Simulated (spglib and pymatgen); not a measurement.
Space group Fm-3m (No. 225); a = 4.818 Å, b = 4.818 Å, c = 4.818 Å, α = 90.00°, β = 90.00°, γ = 90.00°

```csv
atom,site,symmetry,x,y,z
Er,4a,m-3m,0.0000,0.0000,0.0000
N,4b,m-3m,0.5000,0.5000,0.5000
```

Task: Expand the sites to the full conventional cell.

Result: 8 atoms, in fractional coordinates:

```tsv
atom	x	y	z
Er	0.0000	0.0000	0.0000
Er	0.0000	0.5000	0.5000
Er	0.5000	0.0000	0.5000
Er	0.5000	0.5000	0.0000
N	0.0000	0.0000	0.5000
N	0.0000	0.5000	0.0000
N	0.5000	0.0000	0.0000
N	0.5000	0.5000	0.5000
```

Coordinates from mp-19830 of the Materials Project (computed, not measured). Analysis: spglib and pymatgen, 0.01 Å.
